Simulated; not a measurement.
Relaxed-ion elastic tensor of MgS (rock salt, Fm-3m) in GPa (Voigt order), PBEsol in a plane-wave PAW code; density 2.69 g/cm³, 17.39 Å³ per atom.

```tsv
	1	2	3	4	5	6
1	153	40.9	40.9	0.0	0.0	0.0
2	40.9	153	40.9	0.0	0.0	0.0
3	40.9	40.9	153	0.0	0.0	0.0
4	0.0	0.0	0.0	54.2	0.0	0.0
5	0.0	0.0	0.0	0.0	54.2	0.0
6	0.0	0.0	0.0	0.0	0.0	54.2
```

**Question.** Is the crystal mechanically stable?

**Answer.** Yes: the smallest eigenvalue of C is 54.2 GPa.

**Question.** Work out the Voigt, Reuss and Hill averages.

**Answer.** K_V = 78.2, K_R = 78.2, K_H = 78.2; G_V = 54.8, G_R = 54.8, G_H = 54.8 GPa.

**Question.** Give Young's modulus, Poisson's ratio, Pugh's ratio and the universal anisotropy index.

**Answer.** E = 9KG/(3K + G) = 133 GPa; ν = 0.22; K/G = 1.43 (brittle by the Pugh limit of 1.75); A_U = 5G_V/G_R + K_V/K_R − 6 = 0.00.

**Question.** Estimate the sound speeds and the Debye temperature.

**Answer.** v_l = √((K + 4G/3)/ρ) = 7500 m/s, v_t = √(G/ρ) = 4510 m/s, mean 4990 m/s; Θ = (h/k)(3n/4πV)^(1/3) v_m = 574 K.

**Question.** Give the Zener ratio and Young's modulus along [100], [110] and [111].

**Answer.** A = 2C44/(C11 − C12) = 0.97; 1/E = S11 − 2(S11 − S12 − S44/2)Γ with Γ = 0, 1/4, 1/3 gives 135, 133, 132 GPa.

**Question.** Solve the Christoffel equation for the three sound speeds along [100], [110], [111].

**Answer.** Eigenvalues of C_ijkl n_j n_l equal ρv². In km/s, slowest first: [100] 4.49, 4.49, 7.53; [110] 4.49, 4.56, 7.49; [111] 4.53, 4.53, 7.48.

The PBEsol relaxation kept the symmetry of its start; phonons on a q-mesh show no instability.

Potentials: the earlier of the program's two PAW sets. The files were generated under PBE; for other functionals the program regenerates the frozen cores, and for LDA and PBEsol the local potential too.
